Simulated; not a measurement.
One crystal and one scan (energy against volume) at two levels, PBE (plane waves to 420 eV, PAW, scalar-relativistic) and PBEsol (plane waves to 420 eV, PAW, scalar-relativistic), each from its own relaxed cell and on its own mesh. The cell shown is that of PBE.

hypothetical Ir (diamond)

```yaml
crystal:
  lattice:
    - [0.00000, 2.78369, 2.78369]
    - [2.78369, 0.00000, 2.78369]
    - [2.78369, 2.78369, 0.00000]
  atoms:
    - { symbol: Ir, position: [0.75000, 0.75000, 0.75000] }
    - { symbol: Ir, position: [0.50000, 0.50000, 0.50000] }
```

This relaxed cell (volume V₀) is scaled evenly in all directions, its shape held. Symmetry pins the atoms to their sites.

E stands for the smeared free energy. Ir is run without spin polarisation. Ir was placed on the diamond prototype; in this space group it isn't among the measured cells at hand, so it is a hypothetical phase, unless it forms under other conditions; the measured ambient cells at hand have space group No. 225. Ir was relaxed with its symmetry unable to fall. Spin-orbit coupling is left out, though Ir is heavy. Both scans cover V/V₀ from 0.840 to 1.160.

ΔE (meV/atom), each from the relaxed starting cell of its own level:

```csv
V/V₀,PBE,PBEsol
0.840,450,484
0.880,231,249
0.920,94,withheld
0.960,22,23
1.000,0,0
1.040,18,20
1.080,68,74
1.120,142,154
1.160,235,255
```

Problem. Estimate the PBEsol value at 0.920 from the PBE value there and the ratio of the two levels in the rows at 0.880 and 0.840.

Solution. At 0.880 and 0.840 the ratio PBEsol/PBE averages 1.077, which gives 1.077 × 94 = 101 meV/atom. The calculation gives 101 meV/atom, +7.4 % against PBE.

(A scan under strain: stresses follow from slopes of the energy per volume, elastic moduli from its curvatures.)
